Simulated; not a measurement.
TiO2: axial (c/a) deformation path

These are results of an electronic-structure code, DFT LDA, scalar-relativistic, plane waves, PAW, not measurements. The runs took a 420 eV cutoff, a Γ-centred 10×10×6 mesh and Gaussian smearing (0.05 eV). No spin polarisation. Energies are free energies at this smearing, counted from the undisturbed cell; pressure is positive in compression.

The starting cell (relaxed at this level):

```
Ti O
1.0
     2.64397   -2.64398   -0.01946
     2.64397    2.64398   -0.01946
    -2.60762    0.00000    4.74759
Ti O
2 4
Direct
  0.12508 0.87492 0.25000
  0.87492 0.12508 0.75000
  0.33292 0.08312 0.66594
  0.66708 0.91688 0.33406
  0.91688 0.66708 0.83406
  0.08312 0.33292 0.16594
```

At fixed volume and fractional coordinates, lengths along (0.000, 0.000, 1.000) are scaled against those across it; ρ is that ratio over its starting value.

```
    ρ  ΔE (meV/atom) pressure (GPa) gap on the mesh (eV)
0.850          214.4            12.4                  1.94
0.920           49.0             3.3                  2.04
0.960           10.9             0.9                  2.07
1.000            0.0             0.0                  2.10
1.100           50.4             2.7                  2.24
1.200          168.0            10.1                  2.43
```

Cost: 6 runs of about 2.1 core-minutes in all, on Intel Xeon Platinum 8175M (Skylake/Cascade Lake) (shared hosts).